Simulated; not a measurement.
A starting guess for ZrTa:

```yaml
crystal:
  lattice:
    - [4.96307, 0.00000, 0.00000]
    - [0.00000, 3.28510, 0.00000]
    - [0.00000, 0.00000, 5.06618]
  atoms:
    - { symbol: Ta, position: [0.25000, 0.00000, 0.81200] }
    - { symbol: Ta, position: [0.75000, 0.00000, 0.18800] }
    - { symbol: Zr, position: [0.25000, 0.50000, 0.31300] }
    - { symbol: Zr, position: [0.75000, 0.50000, 0.68700] }
```

Problem. What pressure and largest force component does plane-wave PAW r²SCAN find here?

Solution. -0.7 GPa and 1.27 eV/Å.

Problem. Cell and atoms are relaxed under the start's symmetry. What changes?

Solution. The volume grows by 0.1 % and the energy changes by -88 meV/atom; space group Pmma. Structure at the end of this first relaxation, on a coarse k-mesh:
```yaml
crystal:
  lattice:
    - [4.65926, 0.00000, 0.00000]
    - [0.00000, 3.56748, 0.00000]
    - [0.00000, 0.00000, 4.97383]
  atoms:
    - { symbol: Ta, position: [0.25000, 0.00000, 0.81361] }
    - { symbol: Ta, position: [0.75000, 0.00000, 0.18639] }
    - { symbol: Zr, position: [0.25000, 0.50000, 0.27923] }
    - { symbol: Zr, position: [0.75000, 0.50000, 0.72077] }
```

The start of the workflow was typed in or built on a structure type; neither database checked (COD, Materials Project) lists it. Whether it is the stable phase at ambient conditions was not checked. The cell was relaxed with r²SCAN under the symmetry of its start; whether a distortion lowers the energy is not shown. No spin polarisation was allowed. Its formation energy is positive at this level, so the cell may be metastable or incomplete. Spin–orbit coupling is left out wherever it is not named.

Potentials: the later of the program's two PAW sets.
